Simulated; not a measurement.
input.yaml:

```yaml
crystal:
  lattice:
    - [0.0, 3.5821220111, 3.5821220111]
    - [3.5821220111, 0.0, 3.5821220111]
    - [3.5821220111, 3.5821220111, 0.0]
  atoms:
    - { symbol: Pa, position: [0.0, 0.0, 0.0], spin: 2.0 }
    - { symbol: Bi, position: [0.25, 0.25, 0.25] }
basis:
  ecutwfc: 420
  ecutrho_ratio: 4
kpoints:
  mp_grid: { grid: [8, 8, 8] }
hamiltonian:
  xc: pbesol
scf:
  occupations: { method: gaussian, width: 0.05 }
output:
  forces: true
  stress: true
  eigenvalues: true
  populations: true
magnetization:
  spin_polarized: true
```

This is a trial structure: such lanthanide and actinide compounds mostly take the rock-salt structure.

Problem. Predict the main results.

Solution. Pressure -1.7 GPa, gap on the mesh zero (metallic), site spin moments Pa 1.43 μB (PBEsol, scalar-relativistic).

What the program printed, in part:

```
band count auto-derived: 24 (N_el = 28.0; filled up to band 14; 19 by the electrons, moments and atoms)
Pseudopotentials: kind: paw
Pseudopotential: Pa, paw, valence charge 13, recommended cutoff 420 eV (normal), Pa.paw
Pseudopotential: Bi, paw, valence charge 15, recommended cutoff 420 eV (normal), Bi.paw
Crystal: 2 atoms, lattice volume = 91.929 Å³
Basis set: ecut = 420 eV, 1807 PW (Γ), exchange–correlation on 72×72×72 points (8 copies of the dense FFT grid, shifted against one another)
Bands: 24, of which v1, the nominal top of the filled ones, is band 14 counted from 1 (13 counted from 0)
Symmetry: 24 space group operations
Space group: F-43m (ITA 216), of the structure as read, at distance tolerance 4.5e-5 Å
Magnetic group: BNS 216.74 (UNI 1576), of the structure as read, at distance tolerance 4.5e-5 Å
k-points: 29 of 512 (time reversal used)
Initial density: superposition of atomic densities (chi_scale 0.1, normalization cell)
Starting moments: Σ|m| = 2 μB on 1 of 2 sites
Initial wavefunctions: pseudopotential atomic-orbital guess
Functional: x = pbesol(κ = 0.804, μ = 0.12346), c = pbesol(β = 0.046)
```

SCF trace (energy estimate counted from the last row):
```tsv
iteration	ΔE (eV)	density residual (eV)	M (μB)
1	3.8e-03	9.18e-1	1.751
2	0.083	5.47e-1	1.797
3	0.089	6.54e-2	1.974
4	0.009	1.45e-2	1.996
5	7.0e-04	6.55e-4	1.996
6	2.6e-04	1.10e-4	1.996
7	3.9e-05	3.12e-5	1.996
8	2.0e-06	9.35e-7	1.996
9	0.000	1.45e-7	1.996
10	0.000	2.74e-8	1.996
11	0.000	8.96e-9	1.996
```

```
SCF 1 converged in 11 iterations: F = -25706.810657 eV  dr2 = 8.96e-9
SCF converged after 11 iterations
Magnetization: 1.9961 μB (14.9981 up, 13.0019 down)
Absolute magnetization: 2.0867 μB (∫|ρ↑−ρ↓|, with the PAW one-centre terms)
Per-site moments (μB) at R_I (Å): [(1.43387, 1.27966), (-0.02817, 1.27966)]
Free energy (F): -25706.810657 eV
E sigma→0 (E₀):  -25706.804928 eV
Entropy (-TS):   -0.011458 eV (-5.729 meV/atom)
Fermi energy:    8.491131 eV
--- Forces (eV/Å), atoms counted from 1 ---
  atom   1  Pa     0.00000000     0.00000000     0.00000000
  atom   2  Bi     0.00000000     0.00000000     0.00000000
--- Stress (GPa, compression-positive) ---
       -1.703444       0.000000       0.000000
        0.000000      -1.703444       0.000000
        0.000000       0.000000      -1.703444
  P = ⅓ Tr σ = -1.7034 GPa (-17.034 kbar)
--- Löwdin populations: 2 sites ---
  site symbol       q [e]    m [muB]
     0     Pa     12.7851     2.0612
     1     Bi     15.1495    -0.0923
```

Total energies depend on the potentials used, so only differences within one code and one set of settings carry meaning.

These numbers lack spin–orbit coupling. Site moments are of spin, integrated over atomic spheres. Only parallel moments were tried, so the real magnetic order may be another.

Run times: of two timed runs behind this (inputs of 2 atoms), the shorter took 6.8 s of wall time and the longer 20 s, on 4 threads (processor not recorded). Among them: PBEsol single point, 6.8 s. The program was a development build.
